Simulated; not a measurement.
**Two states of CoCl2**

```xyz
6
Lattice="5.6946 0.0000 0.0000 0.0000 5.6946 0.0000 0.0000 0.0000 3.7434" Properties=species:S:1:pos:R:3 pbc="T T T"
Co    0.0000    0.0000    0.0000
Co    2.8473    2.8473    1.8717
Cl    1.7312    1.7312    0.0000
Cl    3.9635    3.9635    0.0000
Cl    4.5785    1.1162    1.8717
Cl    1.1162    4.5785    1.8717
```

The numbers come from plane-wave PAW DFT: r2SCAN, 500 eV, 4×4×6 Γ-centred k points, fermi-dirac occupations (width 0.1 eV). Nothing was relaxed.

State A: Co1 up, Co2 up (collinear spin). State B: Co1 up, Co2 down (collinear spin).

Q: Which state is lower, and how do they differ?

A: State B is lower by 12.7 meV an atom at zero smearing.

```
state  free energy (meV/atom)  largest moment in a small sphere (μB)  net moment (μB/cell)  gap on mesh (eV)  pressure (GPa)  largest force (eV/Å)
    A                    12.7                                   2.63                  6.00              1.27            -1.0                  0.00
    B                     0.0                                   2.58                  0.00              1.43            -1.3                  0.01
```

Origin: a known structure type with other elements, at an estimated volume, so it need not be a known compound. Caveats: gaps of Fe, Co and Ni magnets come out low on these datasets.

Cost: of two timed runs behind this (inputs of 6 atoms), the shorter took 98 s of wall time and the longer 2.4 min, on one thread (processor not recorded). The program was a development build.
